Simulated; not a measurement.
Polymorphs of AlRu, each relaxed with PBE (plane waves, PAW):

A: R-3m, a = b = 2.880 Å, c = 11.852 Å, α = β = 90.00°, γ = 120.00°

B: Fd-3m, a = 6.0979 Å, b = 6.0979 Å, c = 6.0979 Å, α = 90.00°, β = 90.00°, γ = 90.00°

C: Cmcm, a = 2.986 Å, b = 9.163 Å, c = 4.122 Å, α = β = γ = 90.00°

D: rock salt (Fm-3m), a = 4.982 Å, b = 4.982 Å, c = 4.982 Å, α = 90.00°, β = 90.00°, γ = 90.00°

Put the candidates in order of energy per atom at 0 K, lowest first, for PBE.

C (+0 meV/atom), A (+78 meV/atom), B (+278 meV/atom), D (+586 meV/atom)

Constructed cells (a structure type filled with these elements, in neither database checked): A; B. Typed or built starts, not in the databases checked: C; D. All cells were relaxed under the symmetry of their starts (and spin orders); stability against distortions was not tested throughout. Rows with no word on spin ran without spin polarisation. Scalar-relativistic: spin–orbit coupling is off unless named, which matters more the heavier the elements.

Energies hold the estimated change up to a 700 eV cutoff; steps of a few meV lie near the error of the meshes.

Potentials: the later of the program's two PAW sets.
